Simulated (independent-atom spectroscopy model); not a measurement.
Calculated: angle-resolved photoelectron peak ratio of a uniform film on a substrate, with effective attenuation lengths from TPP-2M inelastic mean free paths (nominal band gaps) corrected for elastic scattering by the single-scattering albedo, Dirac-Hartree-Slater cross sections, magic-angle geometry in the dipole approximation. Angles are from the surface normal. Film Al₂O₃ (3.61 g/cm³) on SiC (3.21 g/cm³), photon energy 1486.7 eV, peaks O 1s (film) and C 1s (substrate).

Attenuation lengths: 2.13 nm for the film peak in the film, 2.60 nm for the substrate peak in the film and 2.32 nm in the substrate.

**Question.** The model is R = R∞·[1 − exp(−d/(L_f cos θ))]/exp(−d/(L_s cos θ)), with L_f and L_s the lengths of the film and substrate peaks in the film, and R∞ = 3.581 the ratio of the two bulk signals. How thick is the film?

```tsv
emission angle (°)	film/substrate ratio
0	2.21
10	2.25
20	2.38
30	2.62
40	3.05
45	3.38
50	3.82
55	4.45
```

**Answer.** d = 1.1 nm. At normal emission 1 − exp(−d/L_f) = 0.403 and exp(−d/L_s) = 0.655, which gives R ≈ 2.21.
